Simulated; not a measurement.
ZrTa (Cmcm), relaxed and computed with several functionals (plane waves, PAW).

```csv
functional,a (Å),c (Å),V (Å³/atom),ΔH_f (eV/atom)
PBE,2.955,4.904,20.76,0.19
r²SCAN,…,…,…,…
PBEsol,2.911,4.861,19.98,0.20
```

**Question.** Some entries are withheld; supply them.

**Answer.** 
- r²SCAN, a (Å): 2.953
- r²SCAN, c (Å): 4.893
- r²SCAN, V (Å³/atom): 20.66
- r²SCAN, ΔH_f (eV/atom): 0.20

Typed or built starts, not in the databases checked: ZrTa, Cmcm (Zr on 4c, Ta on 4c). All cells were relaxed under the symmetry of their starts (and spin orders); stability against distortions was not tested throughout. Named crystals with no word on spin ran without spin polarisation. Scalar-relativistic: spin–orbit coupling is off unless named, which matters more the heavier the elements.

Potentials: the earlier of the program's two PAW sets. The files were generated under PBE; for other functionals the program regenerates the frozen cores, and for LDA and PBEsol the local potential too.

The program is a plane-wave DFT code.

Formation energies count from the lowest solids of the elements computed at the same level, not from gases.
